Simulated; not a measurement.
Values for one crystal, relaxed and computed with HSE06 (plane waves, PAW); other levels are named.

- Volume per atom = 22.94 Å³
- Band gap = 1.29 eV (direct)
- Valence-band maximum = at Γ
- Pressure derivative B′ = 4.5
- Bulk modulus (Birch–Murnaghan fit) = 72.4 GPa
- Conduction-band minimum = at Γ

Task: Pick the material that matches.
A) GaAs, zinc blende
B) AgI, zinc blende
C) BeS, zinc blende
D) GaN, P6_3mc (Ga on 2a, Ga on 2b, N on 2a, N on 2b)

Result: A, GaAs, zinc blende

Space group F-43m (zinc blende). The cell was relaxed with HSE06 under the symmetry of its start. The hybrid was solved on a coarse mesh, the path and, where they were found, the r²SCAN edge points; its band edges are the extreme levels among these. Spin–orbit coupling is left out wherever it is not named.

Potentials: the later of the program's two PAW sets.
